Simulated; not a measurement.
MgSe:
Space group Fm-3m (No. 225); a = b = c = 5.472 Å, α = β = γ = 90.00°

| atom | site | symmetry | x | y | z |
|---|---|---|---|---|---|
| Mg | 4b | m-3m | 0.5000 | 0.5000 | 0.5000 |
| Se | 4a | m-3m | 0.0000 | 0.0000 | 0.0000 |
(The calculation used a cell of 2 atoms; values per cell refer to that cell.)

Relaxed with r²SCAN.

### Question
Decompose the optical modes at the zone centre into irreducible representations, and say which are infrared and Raman allowed.

### Answer
Point group m-3m: Γ_opt = T1u. Infrared: T1u. Raman: none.

### Question
Assign frequencies (DFPT, plane-wave PAW r²SCAN; without the LO–TO term).

### Answer
T1u 183 cm⁻¹.

The r²SCAN relaxation kept the symmetry of its start; phonons on a q-mesh show no instability. The volume moved by -30 % from the start of the relaxation.

Potentials: the later of the program's two PAW sets.
